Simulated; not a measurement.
The relaxed structure here is a generated cell of Ir: the first start was made by placing the elements on the sites of a structure type, and the end was not matched to a known phase here, so it may be hypothetical. Known forms of Ir include space group No. 225.

The end point of a relaxation of Ir. Space group Fd-3m (No. 227), diamond type. Calculation: PBE (plane waves to 420 eV, PAW, scalar-relativistic).

```cif
data_Ir2
_chemical_formula_sum 'Ir2'
_space_group_name_H-M_alt 'P 1'
_space_group_IT_number 1
_cell_length_a 3.93673
_cell_length_b 3.93673
_cell_length_c 3.93673
_cell_angle_alpha 60.000
_cell_angle_beta 60.000
_cell_angle_gamma 60.000
loop_
_space_group_symop_operation_xyz
  'x, y, z'
loop_
_atom_site_label
_atom_site_type_symbol
_atom_site_fract_x
_atom_site_fract_y
_atom_site_fract_z
_atom_site_occupancy
Ir1 Ir 0.75000 0.75000 0.75000 1
Ir2 Ir 0.50000 0.50000 0.50000 1
```

```json
{
  "volume_per_atom": "21.57 Å³",
  "density": "14.80 g/cm³",
  "band_gap": "zero (metallic)",
  "Density of states at the Fermi level": "about 1.2 states/eV/atom (0.05 eV Fermi–Dirac broadening, 14×14×14 k-mesh)",
  "shortest_distances": "Ir–Ir 2.41 Å",
  "k-mesh": "14×14×14"
}
```

No spin polarisation in the result.

The run could not lose the symmetry of its start, so the end can be a saddle point.

All atoms sit on sites fixed by symmetry, so only the cell could relax.
